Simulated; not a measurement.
Input file for the program:

Input:
```yaml
crystal:
  lattice:
    - [2.4587733067, 0.0, 0.0]
    - [-1.2293866533, 2.1293601457, 0.0]
    - [0.0, 0.0, 7.3155617852]
  atoms:
    - { symbol: C, position: [0.0, 0.0, 0.25] }
    - { symbol: C, position: [0.0, 0.0, 0.75] }
    - { symbol: C, position: [0.3333333333, 0.6666666667, 0.25] }
    - { symbol: C, position: [0.6666666667, 0.3333333333, 0.75] }
kpoints:
  mp_grid: { grid: [19, 19, 6] }
  band_path:
    path:
      - [[0.0, 0.0, 0.0], [0.5, 0.0, 0.0], [0.3333333333, 0.3333333333, 0.0], [0.0, 0.0, 0.0], [0.0, 0.0, 0.5], [0.5, 0.0, 0.5], [0.3333333333, 0.3333333333, 0.5], [0.0, 0.0, 0.5]]  # Γ-M-K-Γ-A-L-H-A
      - [[0.5, 0.0, 0.5], [0.5, 0.0, 0.0]]  # L-M
      - [[0.3333333333, 0.3333333333, 0.5], [0.3333333333, 0.3333333333, 0.0]]  # H-K
    npoints: 12
basis: { xc_grid: 2 }
hamiltonian:
  xc: pbesol
  pseudopotentials: { kind: paw }
scf:
  n_extra_bands: 8
  convergence: { dr2_threshold: 0.0000000001 }
  occupations: { method: gaussian, width: 0.05 }
checkpoint: { write: metal.run }
output:
  forces: true
  stress: true
  eigenvalues: true
  cutoff_correction: 700 eV
  dos:
    e_range: [-15.0, 12.0]
    de: 0.05
    nscf_kmesh: { grid: [29, 29, 9] }
    projected: { site_lists: { cell: [C] } }
```

Output (shortened):

```
Pseudopotential: C, paw, valence charge 4
Functional definition: PBEsol
Crystal: 4 atoms, lattice volume = 38.301 Å³
Basis set: ecut = 420 eV, 727 PW (Γ), exchange–correlation on 36×36×100 points (8 copies of the dense FFT grid, shifted against one another)
Bands: 16, of which v1, the nominal top of the filled ones, is band 8 counted from 1 (7 counted from 0)
Symmetry: 24 space group operations
Space group: P63/mmc (ITA 194), of the structure as read, at distance tolerance 3.4e-5 Å
k-points: 160 of 2166
SCF iter   1: F=—  HF=-986.764542 eV  |F-HF|=—  |Δ(HF+E_count)|=         —  Δρ=3.55e-3  dr2=2.46e-3  ethr=1.77e-3  ⟨swp⟩=5.7  Hψ=12583  notcnv=0  defer=150
preconditioner: auto → none
SCF iter   2: F=—  HF=-986.764971 eV  |F-HF|=—  |Δ(HF+E_count)|=   4.29e-4  Δρ=1.65e-3  dr2=4.86e-4  ethr=1.54e-5  ⟨swp⟩=2.2  Hψ=4629  notcnv=0  defer=246
SCF iter   3: F=—  HF=-986.765074 eV  |F-HF|=—  |Δ(HF+E_count)|=   1.03e-4  Δρ=2.78e-4  dr2=2.36e-5  ethr=3.04e-6  ⟨swp⟩=2.6  Hψ=3552  notcnv=0  defer=246
SCF iter   4: F=—  HF=-986.765048 eV  |F-HF|=—  |Δ(HF+E_count)|=   2.58e-5  Δρ=8.44e-5  dr2=1.30e-6  ethr=1.47e-7  ⟨swp⟩=2.5  Hψ=3479  notcnv=0  defer=246
SCF iter   5: F=—  HF=-986.765049 eV  |F-HF|=—  |Δ(HF+E_count)|=   8.42e-7  Δρ=3.56e-5  dr2=1.29e-7  ethr=8.12e-9  ⟨swp⟩=2.8  Hψ=3466  notcnv=0  defer=246
SCF iter   6: F=—  HF=-986.765049 eV  |F-HF|=—  |Δ(HF+E_count)|=   3.88e-7  Δρ=6.41e-6  dr2=3.63e-9  ethr=8.04e-10  ⟨swp⟩=2.1  Hψ=3230  notcnv=0  defer=246
SCF iter   7: F=—  HF=-986.765049 eV  |F-HF|=—  |Δ(HF+E_count)|=   1.57e-8  Δρ=1.44e-6  dr2=2.85e-10  ethr=2.27e-11  ⟨swp⟩=2.1  Hψ=3377  notcnv=0  defer=246
SCF iter   8: F=-986.765049 eV  HF=-986.765049 eV  |F-HF|=2.05e-12  |Δ(HF+E_count)|=  1.88e-10  Δρ=1.73e-7  dr2=5.19e-12  ethr=1.00e-12  ⟨swp⟩=9.0  Hψ=10854  notcnv=0
SCF 1 converged in 8 iterations: F = -986.765049 eV  dr2 = 5.19e-12
NSCF: frozen V_eff on 111 k-points
NSCF: frozen V_eff on 425 k-points
SCF converged after 8 iterations
Free energy (F): -986.765049 eV
Harris-Foulkes:  -986.765049 eV  (|F-HF|=2.05e-12)
Internal energy: -986.765049 eV  (E = F + TS)
E sigma→0 (E₀):  -986.765049 eV
Estimated correction to a cutoff of 700 eV: -0.015099 eV
Fermi energy:    6.073304 eV
--- Per-component energies (eV) ---
  E_band       = -49.723692
  E_kinetic    = 363.246135
  E_local      = -707.895201  (includes V_loc(G=0)·N_el)
  E_nonlocal   = 109.676460
  E_hartree    = 224.800974
  E_xc         = -190.333422
  E_vxc        = -236.544512  (∫ρ·V_xc dr)
  E_paw        = -381.925213  (= ΣΔE_a)
  E_vpaw       = -27.808523  (= ΣTr[D̂ρ^β])
  E_aug_tail   = 0.000034  (compensation charges beyond the density's cutoff)
  E_ewald      = -404.419218
  E_core_change = 0.084402  (= ΣΔE_core)
  E_smearing   =  0.000000  (= −TS)
  E_closure    = 0.000000  (closes the sum)
  Σ components = -986.765049   (vs F -986.765049, Δ=0.00e0)
  [band-id]    e_kinetic+e_local+e_nonlocal+2·e_hartree+e_vxc+e_vpaw+e_augmentation_tail = -49.723659   (vs E_band -49.723692, Δ=3.30e-5)
--- Forces (eV/Å), atoms counted from 1 ---
  atom   1  C      0.00000000     0.00000000     0.00000000
  atom   2  C      0.00000000     0.00000000     0.00000000
  atom   3  C      0.00000000     0.00000000     0.00000000
  atom   4  C      0.00000000     0.00000000     0.00000000
  max |Σ_I F_I| component: 7.40e-17 eV/Å
--- Stress (GPa, compression-positive) ---
        0.030689       0.000000       0.000000
        0.000000       0.030689       0.000000
        0.000000       0.000000       0.004417
  P = ⅓ Tr σ = 0.0219 GPa (0.219 kbar)
--- Band table (eV; the first three rows and the last of 160) ---
  k-point 0: bands = ["-13.5729", "-13.4203", "-2.2637", "-0.9996", "3.0482", "3.0482", "3.0553", "3.0553", "9.5152", "14.3995", "14.3995", "14.4213", "14.4213", "14.5394", "17.5379", "17.6411"]
  k-point 1: bands = ["-13.5630", "-13.4308", "-2.1900", "-1.0989", "3.0488", "3.0488", "3.0549", "3.0549", "9.7700", "13.9912", "14.4012", "14.4012", "14.4197", "14.4197", "17.5448", "17.6350"]
  k-point 2: bands = ["-13.5358", "-13.4595", "-1.9829", "-1.3566", "3.0505", "3.0505", "3.0538", "3.0538", "10.4885", "12.8123", "14.4045", "14.4045", "14.4155", "14.4155", "17.5629", "17.6152"]
  k-point 159: bands = ["-6.9657", "-6.9657", "-6.1384", "-6.1384", "-4.4828", "-4.4828", "5.5179", "5.5179", "6.5573", "6.5573", "16.1427", "16.1427", "19.3252", "19.3252", "19.9501", "19.9501"]
```

Cost: about 16 core-seconds (a rough figure) on shared cores.

Space group P6_3/mmc (graphite). The cell was relaxed with PBEsol under the symmetry of its start. A crystal of weakly bound layers computed without a dispersion correction: the cell and the soft elastic constants depend strongly on that. Graphite is a semimetal, but the 19×19×6 mesh misses the K–H line, where the π bands meet the Fermi level, so the SCF run sees a gap and the smearing term is zero.

Potentials: the later of the program's two PAW sets.

The program is a plane-wave DFT code.
